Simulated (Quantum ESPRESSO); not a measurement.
K2Pb(SO4)2, space group R-3m (No. 166):

```
CELL_PARAMETERS angstrom
      2.79671     1.61468     7.08379
     -2.79671     1.61468     7.08379
      0.00000    -3.22937     7.08379
ATOMIC_POSITIONS crystal
  K  0.79628 0.79628 0.79628
  K  0.20372 0.20372 0.20372
  Pb 0.00000 0.00000 0.00000
  S  0.59906 0.59906 0.59906
  S  0.40094 0.40094 0.40094
  O  0.72071 0.72071 0.28320
  O  0.27929 0.27929 0.71680
  O  0.28320 0.72071 0.72071
  O  0.71680 0.27929 0.27929
  O  0.72071 0.28320 0.72071
  O  0.27929 0.71680 0.27929
  O  0.33126 0.33126 0.33126
  O  0.66874 0.66874 0.66874
```
The cell comes from the Materials Project (a computed structure). It is K2Pb(SO4)2 in R-3m; whether this form has been observed was not checked. Stability against distortions was not tested. Forces on the atoms reach 0.21 eV/Å at this level.

```tsv
site	Wyckoff letter	site symmetry
K	c	3m
Pb	a	-3m
S	c	3m
O1	h	m
O2	c	3m
```

Cores are frozen. Against all-electron runs on small test molecules, this scheme's |Vzz| missed by +10 % on K, −3 % on S, −2 to +6 % on O. Pb had no test against all-electron runs. Spin–orbit coupling is left out, a limit on Pb.

### Question
Where does symmetry force the field gradient to vanish or to be axial, and what does PBE PAW (JTH datasets; density from pw.x of a modified build of Quantum ESPRESSO, gradients reconstructed from it by a script) give?

### Answer
```json
[
 {"site": "K", "by symmetry": "axial, η = 0 (an axis of order 3 or more)", "Vzz (a.u.)": "-0.023", "η_Q": "0.00"},
 {"site": "Pb", "by symmetry": "axial, η = 0 (an axis of order 3 or more)", "Vzz (a.u.)": "-1.270", "η_Q": "0.00"},
 {"site": "S", "by symmetry": "axial, η = 0 (an axis of order 3 or more)", "Vzz (a.u.)": "-0.095", "η_Q": "0.00"},
 {"site": "O1", "by symmetry": "η is free", "Vzz (a.u.)": "1.398", "η_Q": "0.10"},
 {"site": "O2", "by symmetry": "axial, η = 0 (an axis of order 3 or more)", "Vzz (a.u.)": "1.361", "η_Q": "0.00"}
]
```
